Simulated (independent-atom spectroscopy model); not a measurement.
**Angle-resolved photoemission from 1.7 nm Ni on Al₂O₃**

Model calculation of the angle-resolved photoelectron peak ratio of a uniform film on a substrate, with effective attenuation lengths from TPP-2M inelastic mean free paths (nominal band gaps) corrected for elastic scattering by the single-scattering albedo, Dirac-Hartree-Slater cross sections, magic-angle geometry in the dipole approximation. Angles are from the surface normal. Film Ni (8.3 g/cm³) on Al₂O₃ (3.95 g/cm³), photon energy 1486.7 eV, peaks Ni 2p3/2 (film) and O 1s (substrate).

Attenuation lengths: 0.850 nm for the film peak in the film, 1.20 nm for the substrate peak in the film and 2.06 nm in the substrate.

The ratio is R = R∞·[1 − exp(−d/(L_f cos θ))]/exp(−d/(L_s cos θ)), with L_f and L_s the first two lengths and R∞ = 2.447 the ratio of the bulk signals, which holds the third.

```
emission angle (°)  film/substrate ratio
                 0                  8.74
                10                  8.98
                20                  9.76
                30                  11.3
                40                  14.4
                45                  17.1
                50                  21.3
                55                  28.1
```
